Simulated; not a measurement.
Computed with an electronic-structure code (plane waves, PAW, 600 eV cutoff): PBEsol, scalar-relativistic, no spin polarisation, 10×10×6 k-mesh, Gaussian smearing of 0.05 eV. The datasets are the program's generated set soft_2.

The calculation on XN, where X is one element, gave:

```
Space group                                           : P6_3/mmc (No. 194)
Conventional cell                                     : a = 3.750 Å, b = 3.750 Å, c = 6.582 Å, α = 90.00°, β = 90.00°, γ = 120.00°
Volume                                                : 20.04 Å³/atom
Band gap                                              : zero (semimetal)
Density of states at the Fermi level                  : about 0.06 states/(eV·atom) (so small a value isn't resolved on this mesh)
f electrons (orthogonalised atomic orbitals)          : X 0.64
Formation energy from the elements (0 K, uncorrected) : -0.92 eV/atom
Bulk modulus (Birch–Murnaghan)                        : 103 GPa
Pressure derivative B0′                               : 3.9
```

Sites: X on 2a, N on 2c.

Q: Which element is X?
A. Th
B. Ra
C. Ac
D. Fr

A: C. X is Ac, so the compound is AcN.

The structure was built from a prototype; whether the compound forms in it isn't claimed.

These numbers lack spin–orbit coupling.

Wall time of the runs with 4 atoms in the input, where recorded: PBEsol fixed-volume relaxation (4 runs), 9.4 to 19 s each; PBEsol single point, 22 s. They ran on 4 threads (processor not recorded). Each time covers all that its run computed. The program was a development build.
